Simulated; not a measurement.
SrClF:
```xyz
6
Lattice="4.0852 0.0000 0.0000 0.0000 4.0852 0.0000 0.0000 0.0000 6.9133" Properties=species:S:1:pos:R:3 pbc="T T T"
Sr     0.0000     2.0426     5.5215
Sr     2.0426     0.0000     1.3918
Cl     2.0426     0.0000     4.4495
Cl     0.0000     2.0426     2.4637
F      2.0426     2.0426     0.0000
F      0.0000     0.0000     0.0000
```

x, y and z are the axes in which the lattice vectors are written.

Question: Give the high-frequency dielectric tensor and the Born effective charge tensors of the independent atoms from DFPT, PBEsol (plane waves, PAW).

Answer: 
ε∞:
```
3.02  0.00  0.00
0.00  3.02  0.00
0.00  0.00  2.95
```
Z* of atom 1 (Sr), rows: field, columns: displacement, in e:
```
2.54  0.00  0.00
0.00  2.54  0.00
0.00  0.00  2.56
```
Z* of atom 3 (Cl), rows: field, columns: displacement, in e:
```
-1.25   0.00   0.00
 0.00  -1.25   0.00
 0.00   0.00  -1.07
```
Z* of atom 5 (F), rows: field, columns: displacement, in e:
```
-1.30   0.00   0.00
 0.00  -1.30   0.00
 0.00   0.00  -1.49
```

Static charges for comparison (Bader): Sr1 +1.63, Cl3 -0.79, F5 -0.84 e. Born charges measure polarisation by displacement and can exceed these by far.

Space group P4/nmm. The workflow started from a Materials Project entry (that database holds measured and hypothetical structures alike); the Crystallography Open Database files this formula in space group No. 129, but the cells were not matched. Whether it is the stable phase at ambient conditions was not checked. The cell was relaxed with PBEsol under the symmetry of its start; whether a distortion lowers the energy is not shown. Scalar-relativistic: spin–orbit coupling is off unless named, which matters more the heavier the elements.

Potentials: the later of the program's two PAW sets.
